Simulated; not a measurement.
Vacancy hop by nudged elastic band: LaMgGa

Launch command:

```bash
dft run input.yaml --threads 4 --pin off --max-ram 8192MiB --backend cpu --events-out ev --progress --plain --runs-dir out
```

Input:

```yaml
crystal:
  lattice:
    - [7.60945266, 9.6e-07, 0.0]
    - [-3.804725, 6.58998008, 0.0]
    - [0.0, 0.0, 9.20101]
  atoms:
    - { symbol: Ga, position: [0.33773101, 0.66658579, 0.24915812] }
    - { symbol: Ga, position: [0.66995345, 0.33332878, 0.24962309] }
    - { symbol: Ga, position: [0.00402054, 0.00222717, 0.00062965] }
    - { symbol: Mg, position: [0.24279025, 0.00421771, 0.25260712] }
    - { symbol: Mg, position: [0.7560892, 0.75871503, 0.25297093] }
    - { symbol: Mg, position: [0.00124613, 0.23988215, 0.25212187] }
    - { symbol: La, position: [0.57556104, -0.00258385, 0.00323378] }
    - { symbol: La, position: [0.4233516, 0.41794777, 0.00087108] }
    - { symbol: La, position: [-0.00437723, 0.57406369, -0.00134354] }
    - { symbol: Ga, position: [0.33304511, 0.66468159, 0.75009618] }
    - { symbol: Ga, position: [-0.00230923, -0.00540854, 0.49744774] }
    - { symbol: Mg, position: [0.24103778, -0.00074725, 0.74745433] }
    - { symbol: Mg, position: [0.75535953, 0.75804, 0.74729092] }
    - { symbol: Mg, position: [-0.00019193, 0.24048472, 0.74788117] }
    - { symbol: La, position: [0.57824281, 0.00178432, 0.49954292] }
    - { symbol: La, position: [0.41579292, 0.41662049, 0.49888464] }
    - { symbol: La, position: [0.00016334, 0.57976832, 0.50299902] }
kpoints:
  mp_grid: { grid: [2, 2, 2] }
magnetization:
  spin_polarized: false
scf:
  occupations: { method: cold, width: 0.15 }
hamiltonian:
  pseudopotentials: { kind: paw }
  xc: pbe
basis:
  ecutwfc: 420
neb:
  images: 3
  relax_end_points: true
  climbing: true
  f_tol: 0.1
  max_iterations: 40
  order_check: false
  final_atoms:
    - { symbol: Ga, position: [0.33773101, 0.66658579, 0.24915812] }
    - { symbol: Ga, position: [0.66995345, 0.33332878, 0.24962309] }
    - { symbol: Ga, position: [0.00402054, 0.00222717, 0.00062965] }
    - { symbol: Mg, position: [0.24279025, 0.00421771, 0.25260712] }
    - { symbol: Mg, position: [0.7560892, 0.75871503, 0.25297093] }
    - { symbol: Mg, position: [0.00124613, 0.23988215, 0.25212187] }
    - { symbol: La, position: [0.57556104, -0.00258385, 0.00323378] }
    - { symbol: La, position: [0.4233516, 0.41794777, 0.00087108] }
    - { symbol: La, position: [-0.00437723, 0.57406369, -0.00134354] }
    - { symbol: Ga, position: [0.66533423, 0.33341487, 0.75134497] }
    - { symbol: Ga, position: [-0.00230923, -0.00540854, 0.49744774] }
    - { symbol: Mg, position: [0.24103778, -0.00074725, 0.74745433] }
    - { symbol: Mg, position: [0.75535953, 0.75804, 0.74729092] }
    - { symbol: Mg, position: [-0.00019193, 0.24048472, 0.74788117] }
    - { symbol: La, position: [0.57824281, 0.00178432, 0.49954292] }
    - { symbol: La, position: [0.41579292, 0.41662049, 0.49888464] }
    - { symbol: La, position: [0.00016334, 0.57976832, 0.50299902] }
```

Origin of the cell: a database entry, scaled a little.

The cell is 1×1×2 cells of LaMgGa with one Ga taken out; atom 10 (Ga) hops into the empty site, 4.37 Å away before the end points are relaxed. All atoms were shaken by about 0.02 Å first.

Output (shortened):

```
SCF iter   1: F=—  HF=-67964.814728 eV  Δρ=2.78e-3  dr2=1.62e-1
SCF iter   2: F=—  HF=-67964.804156 eV  S|Δr|=    0.00e0  Δρ=1.90e-3  dr2=8.02e-2
SCF iter   3: F=—  HF=-67964.792287 eV  S|Δr|=    0.00e0  Δρ=4.56e-4  dr2=3.34e-3
[… 3 lines left out …]
SCF iter   7: F=—  HF=-67964.791471 eV  S|Δr|=    0.00e0  Δρ=3.31e-5  dr2=7.87e-6
SCF iter   8: F=—  HF=-67964.791468 eV  S|Δr|=    0.00e0  Δρ=1.08e-5  dr2=1.01e-6
SCF iter   9: F=-67964.791468 eV  HF=-67964.791468 eV  S|Δr|=    0.00e0  Δρ=3.81e-6  dr2=9.17e-8
NEB iter   1: max|band force component| = 5.199e0 eV/Å  barrier→ = 5.7766 eV  barrier← = 5.7768 eV  Δτ_max = 0.2000 Å  (53 SCF iters)
NEB iter   2: max|band force component| = 2.603e0 eV/Å  barrier→ = 3.7138 eV  barrier← = 3.7140 eV  Δτ_max = 0.1920 Å  (31 SCF iters)
NEB iter   3: max|band force component| = 9.842e-1 eV/Å  barrier→ = 2.7446 eV  barrier← = 2.7448 eV  Δτ_max = 0.1299 Å  (29 SCF iters)
NEB iter   4: max|band force component| = 2.527e-1 eV/Å  barrier→ = 2.5349 eV  barrier← = 2.5351 eV  CI = image 2  Δτ_max = 0.0494 Å  (25 SCF iters)
NEB iter   5: max|band force component| = 5.420e-2 eV/Å  barrier→ = 2.5192 eV  barrier← = 2.5194 eV  CI = image 2  Δτ_max = 0.0099 Å  (22 SCF iters)
NEB iter   6: max|band force component| = 3.503e-2 eV/Å  barrier→ = 2.5166 eV  barrier← = 2.5168 eV  CI = image 2  Δτ_max = 0.0000 Å  (7 SCF iters)
--- NEB band (5 images, 6 band iterations, 167 SCF iterations, 46 more in tests of the images' electronic states and relaxations of end points) ---
  forward barrier  = 2.516576 eV
  backward barrier = 2.516794 eV
  lagrangian_above_aufbau_ev (what the smearing adds, to first order; not taken off the barriers): saddle image -0.026778 eV, end points +0.002805 and +0.002648 eV
  climbing image's point = of an order that was not read
  energies are F+E_penalty+E_count in eV, relative to image 0
  image     s (Å)  Δ vs image 0  max|band force component| (eV/Å)
      0    0.0000      0.000000                                 —
      1    1.1941      1.256161                          3.503e-2
  *   2    2.3909      2.516576                          1.742e-2
      3    3.5905      1.252434                          2.908e-2
      4    4.7865     -0.000219                                 —
```

The converged band:

```
image  path over all atoms (Å)  ΔF (eV)  Ga x     y  z (Å)
    0                     0.00    0.000  0.00  4.39   6.90
    1                     1.19    1.256  0.79  3.66   6.90
    2                     2.39    2.517  1.71  2.95   6.90
    3                     3.59    1.252  2.78  2.51   6.90
    4                     4.79    0.000  3.81  2.19   6.90
```

Highest image (2), forces in eV/Å:

```xyz
17
Lattice="7.609 0.000 0.000 -3.805 6.590 0.000 0.000 0.000 9.201" Properties=species:S:1:pos:R:3:forces:R:3 pbc="T T T" image=2
Ga   -0.138    4.520    2.302   -0.004   -0.007    0.000
Ga    3.990    2.137    2.301   -0.005   -0.006    0.000
Ga    0.005    0.001    0.045    0.009    0.015    0.004
Mg    1.833   -0.097    2.302   -0.001   -0.007   -0.001
Mg    2.940    5.084    2.301    0.005    0.008    0.000
Mg   -0.994    1.536    2.301   -0.006   -0.004    0.001
La    4.447    0.009   -0.034    0.003   -0.003    0.000
La    1.556    2.688    0.509    0.000   -0.005   -0.017
La   -2.208    3.852   -0.034   -0.006    0.000    0.000
Ga    1.710    2.955    6.902   -0.004   -0.006    0.000
Ga    0.005    0.001    4.558    0.009    0.015   -0.004
Mg    1.798    0.108    6.902   -0.006    0.005    0.000
Mg    2.999    5.187    6.902    0.004    0.007    0.000
Mg   -0.798    1.607    6.902    0.006   -0.004    0.000
La    4.447    0.010    4.637    0.004   -0.006    0.000
La    1.557    2.688    4.094   -0.004   -0.003    0.017
La   -2.209    3.852    4.637   -0.005    0.001    0.000
```

Barrier of this path: 2.52 eV forwards, 2.52 eV backwards, after 6 band iterations.

Caveats: no moments, though an odd count or open d shells may carry them; no spin-orbit coupling, though heavy elements are present; the k mesh is coarse if the cell is a metal; a small cell with a neutral vacancy and no spin, whose shape can make like sites unlike; the cell is held at a rescaled volume, and strain moves barriers; the hop was drawn among near neighbours and need not be the easiest path; few images and a loose tolerance, and neither the top nor the ends were tested for their order.

Time: 4 min on 4 threads of Arm Neoverse V1, with other jobs on the host, peak memory 2.5 GiB, from the program's own first density.
